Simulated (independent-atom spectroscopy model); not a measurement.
X-ray reflectivity of MgF₂ / Fe / Cr / La / GaN

Simulated: specular X-ray reflectivity by Parratt recursion with Névot-Croce roughness and Henke factors; no beam divergence or background; θ is the grazing angle of incidence, not 2θ. Photon energy 8047.8 eV; layers from the top.

```
layer  density (g/cm³)  thickness (nm)  roughness of its top (nm)
 MgF₂             2.79            49.9                       0.52
   Fe             7.75            27.5                       0.32
   Cr             6.17            21.7                       0.83
   La             6.13            1.87                       0.62
  GaN             6.15       substrate                       0.62
```

```
θ (°)  log₁₀ R
 0.06     0.00
 0.07     0.00
 0.08     0.00
 0.09     0.00
  0.1     0.00
 0.11     0.00
 0.12     0.00
 0.13    -0.01
 0.14    -0.01
 0.15    -0.01
 0.16    -0.01
 0.17    -0.01
 0.18    -0.01
 0.19    -0.01
  0.2    -0.01
 0.21    -0.02
 0.22    -0.02
 0.23    -0.03
 0.24    -0.06
 0.25    -0.56
 0.26    -0.14
 0.27    -0.11
 0.28    -0.24
 0.29    -0.39
  0.3    -0.20
 0.31    -0.16
 0.32    -0.20
 0.33    -0.34
 0.34    -0.44
 0.35    -0.36
 0.36    -0.32
 0.37    -0.36
 0.38    -0.53
 0.39    -0.83
  0.4    -1.06
 0.41    -1.03
 0.42    -0.94
 0.43    -0.91
 0.44    -1.00
 0.45    -1.25
 0.46    -1.63
 0.47    -1.84
 0.48    -1.65
 0.49    -1.49
  0.5    -1.47
 0.51    -1.53
 0.52    -1.62
 0.53    -1.80
 0.54    -2.09
 0.55    -2.15
 0.56    -1.91
 0.57    -1.79
 0.58    -1.79
 0.59    -1.87
  0.6    -2.01
 0.61    -2.29
 0.62    -2.77
 0.63    -2.91
 0.64    -2.55
 0.65    -2.28
```

The reflectivity stays below one half from 0.33° on. Away from its ends the grid shows 7 minima deeper than 0.02 in log₁₀ R, and log₁₀ R is -2.3 at 0.65°.
